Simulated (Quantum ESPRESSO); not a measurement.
Field gradients of Li₂ZrN₂ from the PAW reconstruction of the field gradient on a scalar-relativistic PBE ground state (a modified build of Quantum ESPRESSO, JTH datasets), 25 Ha, k-mesh 8×8×4 through Γ:

```
CELL_PARAMETERS angstrom
      3.27831     0.00000     0.00000
     -1.63916     2.83910     0.00000
      0.00000     0.00000     5.43381
ATOMIC_POSITIONS crystal
  Li 0.66667 0.33333 0.38357
  Li 0.33333 0.66667 0.61643
  Zr 0.00000 0.00000 0.00000
  N  0.66667 0.33333 0.77690
  N  0.33333 0.66667 0.22310
```
The geometry is a computed Materials Project entry, not a measured one. It is Li2ZrN2 in P-3m1; whether this form has been observed was not checked. Stability against distortions was not tested. The run has no spin polarisation.

Vzz is the sum of three terms, each taken along its main axis: the smooth valence density, the ions (nucleus and frozen core) with the augmentation charges of all other spheres, and the all-electron minus smooth density in the atom's own sphere. The split hangs on the datasets.  Cores are frozen. Against all-electron runs on small test molecules, this scheme's |Vzz| missed by under 1 % on N. Zr had no test against all-electron runs.

```csv
site,smooth valence density,ions and other spheres,own sphere,Vzz (a.u.)
Zr (atom 3),0.249,-0.251,(withheld),(withheld)
"N (atoms 4, 5)",0.083,-0.062,(withheld),(withheld)
```

Problem. What belongs in the gaps?

Solution. 
- Zr (atom 3), own sphere: 0.224
- Zr (atom 3), Vzz (a.u.): 0.222
- N (atoms 4, 5), own sphere: 0.026
- N (atoms 4, 5), Vzz (a.u.): 0.047
